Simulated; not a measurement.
AlCuCl4 in space group P-42c (No. 112; Al on 2d, Cu on 2e, Cl on 8n) under volume change, r²SCAN in a plane-wave PAW code, shape and atoms relaxed at each volume.

```
V (Å³/atom)  E − E(relaxed) (meV/atom)  P (GPa)  gap on the k-mesh (eV)
-----------  -------------------------  -------  ----------------------
22.412                            11.0     1.81                    3.28
23.150                             4.4     1.06                    3.21
23.889                             1.0     0.45                    3.14
24.628                             0.0     0.00                    3.09
25.367                             0.9    -0.36                    3.03
26.106                             [?]      [?]                     [?]
26.845                             [?]      [?]                     [?]
```

Complete the blanks.


- 26.106, E − E(relaxed) (meV/atom): 3.3
- 26.106, P (GPa): -0.66
- 26.106, gap on the k-mesh (eV): 2.99
- 26.845, E − E(relaxed) (meV/atom): 6.9
- 26.845, P (GPa): -0.90
- 26.845, gap on the k-mesh (eV): 2.94

What does a third-order Birch–Murnaghan fit give for V₀, B₀ and B′?

V₀ = 24.62 Å³/atom, B₀ = 13.9 GPa, B′ = 6.9.

How does the gap respond to pressure near equilibrium?

dE_g/d ln V ≈ -1.9 eV, so dE_g/dP = −(dE_g/d ln V)/B₀ ≈ 130 meV/GPa (for the gap sampled on this mesh).

The workflow started from a Materials Project entry (that database holds measured and hypothetical structures alike); the Crystallography Open Database copy checked does not list it. COD files the formula under space group No. 33. Its standing as an ambient phase is unchecked. The r²SCAN relaxation kept the symmetry of its start; whether a distortion lowers the energy is not shown. No spin polarisation was allowed.

Potentials: the later of the program's two PAW sets.
